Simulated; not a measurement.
Structure relaxation, AlNi3

The start is a generated cell, AlNi3 built in the AFLOW prototype AB3_mC16_12_g_ij (D0_15, as in AlCl3). A full variable-cell relaxation at zero pressure is run with PBE (plane waves to 420 eV, PAW, scalar-relativistic). The first steps use a coarse 8×8×7 k-mesh.

Input geometry:
```
CELL_PARAMETERS angstrom
      2.34207    -4.05288     0.00000
      2.34207     4.05288     0.00000
     -1.52494     0.00000     4.62454
ATOMIC_POSITIONS crystal
  Al 0.83380 0.16620 0.00000
  Al 0.16620 0.83380 0.00000
  Ni 0.21470 0.21470 0.22630
  Ni 0.78530 0.78530 0.77370
  Ni 0.93049 0.57311 0.22480
  Ni 0.42689 0.06951 0.77520
  Ni 0.06951 0.42689 0.77520
  Ni 0.57311 0.93049 0.22480
```
Spin-polarised start, with parallel moments on Ni.

Q: By how much does the energy per atom fall from start to end?

A: About 2.6 eV/atom.

Q: How does the volume per atom move from start to end?

A: +12.6 %, from 10.97 to 12.36 Å³/atom.

Q: How do the shortest distances between atoms change?

A: The closest pairs of elements (up to four, under 3.6 Å), start → end: Al–Ni 1.83 → 2.42 Å; Ni–Ni 2.47 → 2.51 Å; Al–Al 2.69 → 2.52 Å.

Q: What band gap does the relaxed structure have at this level?

A: Zero (metallic).

Q: What magnetic moments remain?

A: Zero (the starting moments vanished).

Q: What does it relax into? Give the structure.

A: 
```cif
data_Al4Ni12
_chemical_formula_sum 'Al4 Ni12'
_space_group_name_H-M_alt 'C2/m'
_space_group_IT_number 12
_space_group_name_Hall '-C 2y'
_cell_length_a 4.41314
_cell_length_b 7.53643
_cell_length_c 6.10490
_cell_angle_alpha 90.000
_cell_angle_beta 103.097
_cell_angle_gamma 90.000
loop_
_atom_site_label
_atom_site_type_symbol
_atom_site_symmetry_multiplicity
_atom_site_Wyckoff_symbol
_atom_site_fract_x
_atom_site_fract_y
_atom_site_fract_z
_atom_site_occupancy
Al1 Al 4 g 0.00000 0.16909 0.00000 1
Ni1 Ni 4 i 0.28126 0.00000 0.32623 1
Ni2 Ni 8 j 0.27953 0.33359 0.32788 1
```
(The calculation used a cell of 8 atoms; values per cell refer to that cell.)

The space group stays C2/m (No. 12) (the run could not lower it), with 8 atoms in the primitive cell. Final values are on a 11×11×7 k-mesh of the relaxed cell. The start holds a very short contact (Al–Ni 1.83 Å). No spin polarisation in the result: the starting moments vanished. A magnetic state may lie lower.

The run could not lose the symmetry of its start, so the end can be a saddle point.

The relaxed structure here is a generated cell of AlNi3: the first start was made by placing the elements on the sites of a structure type, and the end was not matched to a known phase here, so it may be hypothetical. Known forms of AlNi3 include space group No. 221.
